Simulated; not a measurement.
**ThN in the CsCl-type structure**

Level of theory: DFT, LDA, scalar-relativistic, no spin polarisation; plane waves to 420 eV with PAW datasets, Γ-centred 10×10×10 mesh, 0.05 eV Gaussian smearing. The datasets are the program's generated set soft_2.

```
CELL_PARAMETERS angstrom
3.07852 0.00000 0.00000
0.00000 3.07852 0.00000
0.00000 0.00000 3.07852
ATOMIC_POSITIONS crystal
Th 0.00000 0.00000 0.00000
N 0.50000 0.50000 0.50000
```

The start was a prototype's sites filled with these elements. The Crystallography Open Database lists the compound in space group Fm-3m (rock salt), so this is a trial structure.

Q: Which orbitals carry the states at the Fermi level, and how many states are there?

A: Within 0.1 eV of it: Th 6d 64 %, Th 5f 25 % (shares among the projected shells; no valence p shell of Th is among them). The density of states at the Fermi level is about 0.77 states/eV per cell, averaged over 0.3 eV.

Density of states (tetrahedra, averaged over 0.3 eV; states/eV per cell of 2 atoms; energy in eV from the Fermi level; projections on Löwdin-orthogonalised atomic orbitals, summed over sites):

| E | total | N 2p | Th 5f | Th 6d | Th 6p | Th 7s |
| --- | --- | --- | --- | --- | --- | --- |
| -7.00 | 0.02 | 0.01 | 0.00 | 0.01 | 0.00 | 0.00 |
| -6.70 | 0.17 | 0.08 | 0.00 | 0.09 | 0.00 | 0.00 |
| -6.40 | 0.29 | 0.14 | 0.01 | 0.14 | 0.00 | 0.00 |
| -6.10 | 0.40 | 0.19 | 0.02 | 0.17 | 0.01 | 0.01 |
| -5.80 | 0.56 | 0.28 | 0.03 | 0.21 | 0.01 | 0.02 |
| -5.50 | 0.75 | 0.38 | 0.04 | 0.26 | 0.02 | 0.03 |
| -5.20 | 1.01 | 0.53 | 0.06 | 0.31 | 0.03 | 0.05 |
| -4.90 | 1.82 | 0.98 | 0.11 | 0.48 | 0.07 | 0.11 |
| -4.60 | 1.85 | 1.02 | 0.14 | 0.45 | 0.08 | 0.10 |
| -4.30 | 1.62 | 0.93 | 0.14 | 0.33 | 0.09 | 0.07 |
| -4.00 | 1.50 | 0.90 | 0.15 | 0.28 | 0.07 | 0.05 |
| -3.70 | 1.42 | 0.89 | 0.17 | 0.24 | 0.06 | 0.02 |
| -3.40 | 1.51 | 0.99 | 0.19 | 0.22 | 0.06 | 0.01 |
| -3.10 | 2.18 | 1.53 | 0.25 | 0.27 | 0.07 | 0.03 |
| -2.80 | 3.06 | 2.21 | 0.41 | 0.30 | 0.10 | 0.01 |
| -2.50 | 1.53 | 1.01 | 0.15 | 0.27 | 0.08 | 0.00 |
| -2.20 | 0.40 | 0.25 | 0.04 | 0.09 | 0.02 | 0.00 |
| -1.90 | 0.35 | 0.12 | 0.04 | 0.17 | 0.01 | 0.00 |
| -1.60 | 0.34 | 0.04 | 0.05 | 0.25 | 0.00 | 0.00 |
| -1.30 | 0.42 | 0.02 | 0.06 | 0.34 | 0.01 | 0.00 |
| -1.00 | 0.46 | 0.02 | 0.08 | 0.35 | 0.01 | 0.00 |
| -0.70 | 0.49 | 0.02 | 0.10 | 0.36 | 0.01 | 0.00 |
| -0.40 | 0.54 | 0.02 | 0.13 | 0.37 | 0.02 | 0.00 |
| -0.10 | 0.70 | 0.03 | 0.17 | 0.45 | 0.02 | 0.01 |
| 0.20 | 1.04 | 0.05 | 0.28 | 0.62 | 0.03 | 0.02 |
| 0.50 | 1.32 | 0.06 | 0.48 | 0.68 | 0.04 | 0.03 |
| 0.80 | 1.20 | 0.03 | 0.67 | 0.42 | 0.03 | 0.02 |
| 1.10 | 1.93 | 0.05 | 1.35 | 0.40 | 0.03 | 0.04 |
| 1.40 | 3.75 | 0.10 | 2.94 | 0.46 | 0.05 | 0.09 |
| 1.70 | 4.30 | 0.13 | 3.43 | 0.43 | 0.06 | 0.06 |

The calculation's cell holds 17 valence electrons, an odd number. Without magnetic order each band takes two, so one stays part-filled and the crystal must be a metal. (Only strong correlation, outside this picture, could make a Mott insulator of it.) A formal count (Th⁴⁺, N³⁻) leaves 1 electron a formula unit beyond the anions' closed shells. It goes into the bands above the anion p states, which fits the metal found.

No spin–orbit coupling, a notable omission for heavy elements. Spin polarisation wasn't tried.

Run time: the LDA single point behind this (2 atoms in its input) needed 2.5 s (wall time) on 4 threads (processor not recorded). The program was a development build.
